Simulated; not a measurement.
NiO:
```
CELL_PARAMETERS angstrom
      1.48544     0.85762     4.81951
     -1.48544     0.85762     4.81951
      0.00000    -1.71524     4.81951
ATOMIC_POSITIONS crystal
  Ni 0.00000 0.00000 0.00000
  O  0.75000 0.75000 0.75000
  Ni 0.50000 0.50000 0.50000
  O  0.25000 0.25000 0.25000
```
Starting moments (μB, in the order of the atoms Ni O Ni O): 1.3 0.0 -1.3 0.0.

Relaxed with PBE. Special points in fractions of this cell's reciprocal vectors: Γ (0.000, 0.000, 0.000); T (0.500, 0.500, 0.500); H2 (0.812, 0.188, 0.500); H0 (0.500, -0.188, 0.188); L (0.500, 0.000, 0.000); S0 (0.344, -0.344, 0.000); S2 (0.656, 0.000, 0.344); F (0.500, 0.000, 0.500).

**Question.** List the band energies nearest the valence-band maximum at these points for plane-wave PAW PBE.

**Answer.** In eV from the valence-band maximum; about four levels below and three above (degenerate sets whole), none deeper than 8.9 eV; points with the same levels are listed once.

| k | below | above |
|---|---|---|
| Γ ↑ | -1.49 -1.49 -0.56 -0.56 -0.28 | 2.08 2.08 2.10 |
| T ↑ | -0.76 -0.76 -0.62 -0.09 -0.09 | 1.56 1.56 4.77 |
| H2 ↑ | -0.54 -0.40 -0.23 -0.14 | 1.58 1.66 8.96 |
| L ↑ | -0.50 -0.32 -0.25 -0.10 | 1.54 1.56 7.98 |
| S0 ↑ | -0.57 -0.42 -0.23 -0.15 | 1.60 1.66 9.08 |
| F ↑ | -0.79 -0.38 -0.23 -0.11 | 2.13 2.19 6.15 |

Space group R-3m (nearly rock salt). The cell lies within 0.08 Å of space group Fm-3m (rock salt), so the lower symmetry may be a remainder of the relaxation or due to the spin order. The PBE relaxation kept the symmetry of its start, as lowered by the spin order. The final state is antiferromagnetic, chosen from 3 collinear starts compared on coarse meshes (ties went to the first, and starts can fall back to one state), not a proven ground state. Textbook magnetic order: antiferromagnetic. No Hubbard U is applied. Point labels and valley counts follow the cell and symmetry of the run, lower than the named group.

Potentials: the later of the program's two PAW sets.
